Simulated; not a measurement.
A starting guess for NbAs:

```xyz
2
Lattice="3.1835 0.0000 0.0000 0.0000 3.1835 0.0000 0.0000 0.0000 3.1835" Properties=species:S:1:pos:R:3 pbc="T T T"
Nb     0.0000     0.0000     0.0000
As     1.5917     1.5917     1.5917
```

Q: What pressure does PBEsol (plane waves, PAW) find here?

A: -0.6 GPa.

Q: Cell and atoms are relaxed under the start's symmetry. What changes?

A: The volume shrinks by 0.3 % and the energy changes by 0 meV/atom; space group Pm-3m. Structure at the end of this first relaxation, on a coarse k-mesh:
```xyz
2
Lattice="3.1802 0.0000 0.0000 0.0000 3.1802 0.0000 0.0000 0.0000 3.1802" Properties=species:S:1:pos:R:3 pbc="T T T"
Nb     0.0000     0.0000     0.0000
As     1.5901     1.5901     1.5901
```

The cell is a constructed one: a structure type filled with these elements; neither database checked (COD, Materials Project) lists it. COD files the formula under space group No. 109. Its standing as an ambient phase is unchecked. Symmetry was held in the PBEsol relaxation; whether a distortion lowers the energy is not shown. No spin polarisation was allowed.

Potentials: the earlier of the program's two PAW sets. The files were generated under PBE; for other functionals the program regenerates the frozen cores, and for LDA and PBEsol the local potential too.
